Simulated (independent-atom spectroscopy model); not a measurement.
Angle-resolved photoemission from 0.75 nm HfN on Si

Simulated: angle-resolved photoelectron peak ratio of a uniform film on a substrate, with effective attenuation lengths from TPP-2M inelastic mean free paths (nominal band gaps) corrected for elastic scattering by the single-scattering albedo, Dirac-Hartree-Slater cross sections, magic-angle geometry in the dipole approximation. Angles are from the surface normal. Film HfN (12.85 g/cm³) on Si (2.33 g/cm³), photon energy 5414.7 eV, peaks Hf 3d5/2 (film) and Si 1s (substrate).

Attenuation lengths: 3.78 nm for the film peak in the film, 3.63 nm for the substrate peak in the film and 6.42 nm in the substrate.

The ratio is R = R∞·[1 − exp(−d/(L_f cos θ))]/exp(−d/(L_s cos θ)), with L_f and L_s the first two lengths and R∞ = 1.528 the ratio of the bulk signals, which holds the third.

| emission angle (°) | film/substrate ratio |
| --- | --- |
| 0 | 0.338 |
| 10 | 0.343 |
| 20 | 0.362 |
| 30 | 0.397 |
| 40 | 0.456 |
| 45 | 0.500 |
| 50 | 0.559 |
| 55 | 0.640 |
